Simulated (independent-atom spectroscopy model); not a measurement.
Calculated thin-foil intensities (RBEB ionisation, xraylib yields and rates) for an ideal detector. Only a fixed set of main lines is modelled (Kα, Kβ; from Sc Lℓ, Lη, Lα, Lβ1-4,6,15, Lγ1-3; from Gd Mα and Mβ, which are rough), and Siegbahn partners within 80 eV are merged at their weighted mean. Lines under 0.5 % are left out. Conditions: 200 keV beam, spectrum up to 10 keV.

Task: Which composition gives this spectrum?

```csv
energy (keV),relative intensity
0.348,6.4
0.353,3.1
0.396,7.0
0.400,3.5
0.468,1.9
0.525,100.0
4.089,66.4
4.460,8.5
4.633,2.5
5.146,0.74
5.228,62.0
5.722,27.2
5.723,4.1
5.829,6.1
5.893,0.57
6.090,10.2
6.604,4.6
6.894,2.4
```

In this model the signal per atom, relative to the largest, is 1.00 for the peak at 4.089, 0.502 for the peak at 0.525, 0.934 for the peak at 5.228.

A. Nd₂Sc₃O₃
B. NdScO₃
C. Nd₂ScO
D. Nd₂ScO₂

Result: B. Assignments: 0.348 Sc Lℓ, 0.353 Sc Lη, 0.396 Sc Lα1,2, 0.400 Sc Lβ1, 0.468 Sc Lβ3,4, 0.525 O Kα1,2, 4.089 Sc Kα1,2, 4.460 Sc Kβ1,3, 4.633 Nd Lℓ, 5.146 Nd Lη, 5.228 Nd Lα1,2, 5.722 Nd Lβ1, 5.723 Nd Lβ4, 5.829 Nd Lβ3, 5.893 Nd Lβ6, 6.090 Nd Lβ2,15, 6.604 Nd Lγ1, 6.894 Nd Lγ2,3. Intensity over signal per atom gives Sc 66.4/1.00 ≈ 66, O 100.0/0.502 ≈ 200, Nd 62.0/0.934 ≈ 66, in the ratio 1 : 3 : 1.
